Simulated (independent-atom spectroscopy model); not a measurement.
Simulated ion backscattering from a thin film (Rutherford cross sections with L'Ecuyer screening, mean atomic weights, no energy loss or resonances); ideal resolution, and atoms about as light as the ion give no peak. Conditions: 2 MeV ⁴He ions, scattering angle 170°.

Task: Which composition gives this spectrum?

```
energy (keV)  relative intensity
         725                 5.5
        1755                41.5
        1781               100.0
        1801                63.2
```

In this model the signal per atom, relative to the largest, is 0.0144 for the peak at 725, 0.657 for the peak at 1755, 0.791 for the peak at 1781, 1.00 for the peak at 1801.

A. Ba₂EuSbO₁₂
B. Ba₂EuSb₂O₆
C. Ba₂EuSbO₆
D. Ba₂Eu₃Sb₃O₆

Result: C. Assignments: 725 O, 1755 Sb, 1781 Ba, 1801 Eu. Intensity over signal per atom gives O 5.5/0.0144 ≈ 380, Sb 41.5/0.657 ≈ 63, Ba 100.0/0.791 ≈ 130, Eu 63.2/1.00 ≈ 63, in the ratio 6 : 1 : 2 : 1.
